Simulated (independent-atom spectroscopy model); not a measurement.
## X-ray reflectivity of HfO₂ / Ni / Ir / IrO₂ / SiO₂

Model calculation of the specular X-ray reflectivity by Parratt recursion with Névot-Croce roughness and Henke factors; no beam divergence or background; θ is the grazing angle of incidence, not 2θ. Photon energy 8047.8 eV; layers from the top.

```
layer  density (g/cm³)  thickness (nm)  roughness of its top (nm)
 HfO₂             9.52            2.68                       0.37
   Ni             8.05            45.1                       0.89
   Ir            21.43            2.45                       0.76
 IrO₂            11.46            3.57                       0.73
 SiO₂              2.2       substrate                       0.15
```

(θ (°), log₁₀ R): (0.070, -0.01), (0.090, -0.01), (0.110, -0.01), (0.130, -0.02), (0.150, -0.02), (0.170, -0.02), (0.190, -0.03), (0.210, -0.03), (0.230, -0.03), (0.250, -0.04), (0.270, -0.04), (0.290, -0.05), (0.310, -0.06), (0.330, -0.07), (0.350, -0.08), (0.370, -0.12), (0.390, -0.70), (0.410, -0.61), (0.430, -0.38), (0.450, -0.69), (0.470, -0.63), (0.490, -0.49), (0.510, -1.23), (0.530, -0.66), (0.550, -0.66), (0.570, -1.34), (0.590, -0.95), (0.610, -0.82), (0.630, -1.31), (0.650, -1.58), (0.670, -1.11), (0.690, -1.26), (0.710, -2.18), (0.730, -1.79), (0.750, -1.46), (0.770, -1.71), (0.790, -2.98), (0.810, -2.25), (0.830, -1.82), (0.850, -1.93)

The reflectivity stays below one half from 0.39° on. Away from its ends the grid shows 7 minima deeper than 0.02 in log₁₀ R, and log₁₀ R is -1.9 at 0.85°.
